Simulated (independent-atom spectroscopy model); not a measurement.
**Ion backscattering of Hf₉Re₄Ge**

Material: Hf₉Re₄Ge, density 14.493 g/cm³ (from a DFT-relaxed cell). Simulated ion backscattering from a thin film (Rutherford cross sections with L'Ecuyer screening, mean atomic weights, no energy loss or resonances); ideal resolution, and atoms about as light as the ion give no peak.

Conditions: 1 MeV ⁴He ions, scattering angle 150°.

```csv
energy (keV),assignment,relative intensity,kinematic factor,cross section (b/sr)
814,Ge,2.2,0.8139,6.00
920,Hf,100.0,0.9197,29.9
923,Re,48.1,0.9229,32.4
```

Question: How do the shares of the listed intensity compare with the atomic fractions?

Answer: Hf: 66.5 % of the intensity, 64.3 % of the atoms; Re: 32.0 % of the intensity, 28.6 % of the atoms; Ge: 1.5 % of the intensity, 7.1 % of the atoms. The Rutherford cross section grows roughly as Z².
